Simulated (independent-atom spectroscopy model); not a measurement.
KEuPdO₃: ion backscattering

Material: KEuPdO₃, density 6.32 g/cm³ (from a cell in the Crystallography Open Database). Simulated ion backscattering from a thin film (Rutherford cross sections with L'Ecuyer screening, mean atomic weights, no energy loss or resonances); ideal resolution, and atoms about as light as the ion give no peak.

Conditions: 2 MeV ⁴He ions, scattering angle 150°.

```tsv
energy (keV)	assignment	relative intensity	kinematic factor	cross section (b/sr)
770	O	4.4	0.3848	0.0850
1363	K	9.0	0.6815	0.526
1738	Pd	53.5	0.8690	3.12
1813	Eu	100.0	0.9064	5.83
```
